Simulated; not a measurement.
The relaxed structure here is a generated cell of ZrCu: the first start was made by placing the elements on the sites of a structure type, and the end was not matched to a known phase here, so it may be hypothetical.

A relaxed structure of ZrCu. These are PBE (plane waves to 420 eV, PAW, scalar-relativistic) values and carry that method's errors.

```
CELL_PARAMETERS angstrom
      4.60362     0.00000     0.00000
      0.00000     4.60362     0.00000
      0.00000     0.00000     4.51440
ATOMIC_POSITIONS crystal
  Zr 0.00000 0.50000 0.00000
  Zr 0.50000 0.00000 0.50000
  Cu 0.00000 0.00000 0.25000
  Cu 0.00000 0.00000 0.75000
```

Problem. Determine the symmetry and give the standard cell with its independent sites.

Solution. Space group P4₂/mmc (No. 131); a = b = 4.6036 Å, c = 4.5144 Å, α = β = γ = 90.00°

```
atom  site  symmetry       x       y       z
----  ----  --------  ------  ------  ------
Zr      2c      mmm.  0.0000  0.5000  0.0000
Cu      2e      -4m2  0.0000  0.0000  0.2500
```

Problem. Give the shortest distances between elements (the closest pairs, up to four, under 3.6 Å).

Solution. Cu–Cu 2.26 Å; Cu–Zr 2.56 Å.

```json
{
 "volume_per_atom": "23.92 Å³",
 "band_gap": "no gap (metallic)",
 "Density of states at the Fermi level": "about 1.2 states/eV/atom (0.05 eV Fermi–Dirac broadening, 10×10×10 k-mesh)"
}
```

No spin polarisation in the result.

The run could not lose the symmetry of its start: the end is stationary, and may be a saddle point rather than a minimum.

All atoms sit on sites fixed by symmetry, so only the cell could relax.
